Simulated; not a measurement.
# Is this AsS2 stable against decomposition?

All numbers below come from DFT PBE, scalar-relativistic, plane waves, PAW. All cells share a 420 eV cutoff and Γ-centred k meshes spaced at most about 0.3 Å⁻¹ (about 0.25 or finer for metals, 2π included). No spin polarisation.

The zero of energy is the elements' standard structures at the same level; no fitted shifts are applied.

These are static total energies at zero pressure. Weakly bound directions are ill-defined at this level, which has no dispersion term (AsS2 P-3m1, As2S3 P2_1/c). In AsS2 P-3m1 an odd number of electrons in the primitive cell allows no gap without spin; a larger cell or a magnetic state could open one. The reference forms of As and S are held partly by dispersion forces, which this level lacks.

The competitors are the elements and 5 reference phases of this chemical system (from databases or known types: As2S3, As4S3, As4S5, As8S9, AsS), relaxed at the same level; other known phases may be missing.

The candidate was reached from: MnBr2 type (P-3m1).

```cif
data_structure
_symmetry_space_group_name_H-M 'P-3m1'
_symmetry_Int_Tables_number 164
_cell_length_a 3.4736
_cell_length_b 3.4736
_cell_length_c 6.7690
_cell_angle_alpha 90.000
_cell_angle_beta 90.000
_cell_angle_gamma 120.000
_cell_volume 70.73
loop_
_atom_site_label
_atom_site_type_symbol
_atom_site_symmetry_multiplicity
_atom_site_Wyckoff_symbol
_atom_site_fract_x
_atom_site_fract_y
_atom_site_fract_z
_atom_site_occupancy
As1 As 1 a 0.00000 0.00000 0.00000 1
S1 S 2 d 0.33333 0.66667 0.21571 1
```

Task: Is it stable, and against what?

Result: Not stable. Its formation energy is 0.046 eV/atom. The lowest competing mixture at this composition is this:

| phase | space group | source | share of atoms | ΔE_f (eV/atom) |
| --- | --- | --- | --- | --- |
| S | - | element | 0.1667 | -0.0011 |
| As2S3 | P2_1/c (No. 14) | COD | 0.8333 | -0.142 |

The lowest database cell of S (-0.0011) lies slightly below the reference, hence the non-zero entry.

The mixture lies at -0.119 eV/atom, and the candidate lies 165 meV/atom above it (164 meV/atom from unrounded values). The candidate matches no cell in the subsets of the Crystallography Open Database and the Materials Project at hand. It is metastable at best. Whether it is a true minimum wasn't tested by phonons. It has the cadmium iodide type.
